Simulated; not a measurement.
Mg:
```
CELL_PARAMETERS angstrom
      5.75135     0.00000     0.00000
     -2.87567     4.98081     0.00000
      0.00000     0.00000     5.68227
ATOMIC_POSITIONS crystal
  Mg 0.00000 0.00000 0.25408
  Mg 0.00000 0.00000 0.74592
  Mg 0.33333 0.66667 0.50000
  Mg 0.66667 0.33333 0.50000
  Mg 0.00000 0.50000 0.00000
  Mg 0.50000 0.00000 0.00000
  Mg 0.50000 0.50000 0.00000
```

This is the PBEsol-relaxed structure. Cartesian axes are those of the cell as given.

All from plane-wave PAW PBEsol, unless another level is named. Estimate the bulk modulus (Birch–Murnaghan fit).

34.9 GPa.

And the highest zone-centre frequency?

44.9 meV.

And the elastic constants (relaxed ions, GPa)?

C11 = 62.7, C12 = 26.0, C13 = 15.3, C33 = 76.1, C44 = 0.3.

Space group P6/mmm. The start of the workflow was typed in or built on a structure type; the Crystallography Open Database copy checked does not list it. It is not the phase usual at ambient conditions (space group No. 194). The cell was relaxed with PBEsol under the symmetry of its start; of distortions, only those at the zone centre were tested. As this level gives no gap, shear constants depend on the k-mesh and smearing (Fermi–Dirac, 0.1 eV here).

Potentials: the earlier of the program's two PAW sets. The files were generated under PBE; for other functionals the program regenerates the frozen cores, and for LDA and PBEsol the local potential too.
